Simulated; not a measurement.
**Li3Mg: what symmetry allows forces and stress to be**

```
Li Mg
1.0
    -2.15793    2.15793    4.27820
     2.15793   -2.15793    4.27820
     2.15793    2.15793   -4.27820
Li Mg
3 1
Direct
  0.50000 0.50000 0.00000
  0.26052 0.76052 0.50000
  0.75000 0.25000 0.50000
  0.00000 0.00000 0.00000
```

Level of theory: DFT PBEsol, scalar-relativistic, plane waves, PAW.

Plane waves to 420 eV, a k mesh through Γ of 12×12×12 on the computed 4-atom cell and Gaussian smearing (0.10 eV); no spin polarisation.

This distorted cell has space group Imm2, with 4 operations.

Question: Without a calculation: in which directions can each atom feel a force?

Answer: A force must be left unchanged by every operation that keeps its atom in place, so it lies in the space that those operations leave fixed. Atoms that the group maps onto each other feel forces of one size.
```
atom site symmetry operations at the site equivalent to atom allowed force (Cartesian)
 Li1            mm2                       4                   1   along (0.00, 0.00, 1.00)
 Li2            mm2                       4                   2   along (0.00, 0.00, 1.00)
 Li3            mm2                       4                   3   along (0.00, 0.00, 1.00)
 Mg4            mm2                       4                   4   along (0.00, 0.00, 1.00)
```

That leaves 4 independent force components of 12, tied by 1 condition that the forces sum to zero, so 3 remain. A relaxation in this cell that keeps the symmetry moves the atoms in these directions alone.

Question: And the stress tensor?

Answer: It must be invariant under the point group, which leaves 3 independent components: yz, xz, xy vanish.

Question: Do the computed values obey this?

Answer: Yes. Forces (eV/Å):
```
Li1  0.000  0.000  0.066
Li2  0.000  0.000 -0.161
Li3  0.000  0.000 -0.012
Mg4  0.000  0.000  0.107
```

Stress (GPa, compression positive, xx yy zz yz xz xy): -0.07 0.17 0.17 0.00 0.00 0.00. The program imposes the same operations on density, forces and stress, so this confirms the analysis and is no independent test of the calculation.

The PBEsol single point behind this (4 atoms in its input) took 18 s (wall time) on one thread (processor not recorded). Launch command: `dft run input.yaml --threads 1 --pin off --max-ram 1331MiB --backend cpu --events-out ev --progress --plain --runs-dir out`. The program was a development build.
